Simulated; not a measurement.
V2OSTe:
```xyz
5
Lattice="3.8886 0.0000 0.0000 0.0000 3.8886 0.0000 0.0000 0.0000 33.0000" Properties=species:S:1:pos:R:3 pbc="T T F"
O      0.0000     0.0000    16.9772
V      0.0000     1.9443    16.7396
V      1.9443     0.0000    16.7396
Te     1.9443     1.9443    14.7588
S      1.9443     1.9443    18.2412
```
The run is spin-polarised; directions of the spins, atom by atom: 0 ↑ ↓ 0 0.
Free-standing layer in the xy plane with vacuum along z and no interaction between images.

Relaxed with PBE. Special points in fractions of this cell's reciprocal vectors: M (0.500, 0.500, 0.000); Γ (0.000, 0.000, 0.000); X (0.000, 0.500, 0.000).

Question: List the band energies nearest the Fermi level at these points for the unnamed program at the PBE level (PAW).

Answer: In eV from the Fermi level; about four levels below and three above (degenerate sets whole), none deeper than 8.9 eV; points with the same levels are listed once.

```csv
k,below,above
M ↑,-2.98 -2.49 -0.91 -0.39,0.69 0.91 1.36
Γ ↑,-1.89 -1.23 -1.17 -0.36,0.47 0.60 1.04
X ↑,-2.18 -1.67 -0.48 -0.16,0.84 1.02 1.04
X ↓,-2.28 -1.84 -0.56 -0.41,0.66 0.76 1.39
```

Space group P4mm (V2Se2O-type). The layer was typed in or built on a layer type; whether it exists free-standing was not checked. The PBE relaxation kept the symmetry of its start, as lowered by the spin order; its stability against distortions is not shown here. The final state is antiferromagnetic, chosen from 3 collinear starts compared on coarse meshes (ties went to the first, and starts can fall back to one state), not a proven ground state. No Hubbard U is applied. The compound may be a true metal, but semilocal functionals without U, or a wrong spin order, can also close a gap. Point labels and valley counts follow the cell and symmetry of the run, lower than the named group. Scalar-relativistic: spin–orbit coupling is off unless named, which matters more the heavier the elements.

Potentials: the later of the program's two PAW sets.
